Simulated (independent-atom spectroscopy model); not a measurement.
## X-ray reflectivity of Cr / InP

Simulated: specular X-ray reflectivity by Parratt recursion with Névot-Croce roughness and Henke factors; no beam divergence or background; θ is the grazing angle of incidence, not 2θ. Photon energy 17479.3 eV; layers from the top.

```tsv
layer	density (g/cm³)	thickness (nm)	roughness of its top (nm)
Cr	6.95	9.7	0.3
InP	4.81	substrate	0.11
```

| θ (°) | log₁₀ R |
| --- | --- |
| 0.1 | -0.02 |
| 0.15 | -0.15 |
| 0.2 | -0.72 |
| 0.25 | -1.86 |
| 0.3 | -2.15 |
| 0.35 | -2.10 |
| 0.4 | -2.55 |
| 0.45 | -3.32 |
| 0.5 | -3.06 |
| 0.55 | -3.01 |
| 0.6 | -3.41 |
| 0.65 | -4.12 |
| 0.7 | -3.76 |
| 0.75 | -3.65 |
| 0.8 | -3.99 |
| 0.85 | -4.77 |
| 0.9 | -4.36 |
| 0.95 | -4.16 |
| 1 | -4.44 |
| 1.05 | -5.31 |
| 1.1 | -4.94 |
| 1.15 | -4.62 |
| 1.2 | -4.83 |
| 1.25 | -5.71 |
| 1.3 | -5.53 |
| 1.35 | -5.06 |
| 1.4 | -5.18 |
| 1.45 | -5.98 |
| 1.5 | -6.19 |
| 1.55 | -5.48 |
| 1.6 | -5.51 |
| 1.65 | -6.16 |
| 1.7 | -6.95 |
| 1.75 | -5.90 |
| 1.8 | -5.83 |
| 1.85 | -6.33 |
| 1.9 | -7.49 |
| 1.95 | -6.31 |
| 2 | -6.15 |
| 2.05 | -6.50 |
| 2.1 | -7.37 |
| 2.15 | -6.69 |
| 2.2 | -6.46 |
| 2.25 | -6.68 |
| 2.3 | -7.27 |
| 2.35 | -7.01 |
| 2.4 | -6.75 |
| 2.45 | -6.88 |
| 2.5 | -7.28 |
| 2.55 | -7.25 |
| 2.6 | -7.03 |
| 2.65 | -7.09 |
| 2.7 | -7.36 |
| 2.75 | -7.44 |
| 2.8 | -7.28 |
| 2.85 | -7.30 |
| 2.9 | -7.48 |
| 2.95 | -7.59 |
| 3 | -7.51 |
| 3.05 | -7.50 |

The reflectivity stays below one half from 0.2° on. Away from its ends the grid shows 14 minima deeper than 0.02 in log₁₀ R, and log₁₀ R is -7.5 at 3.05°.
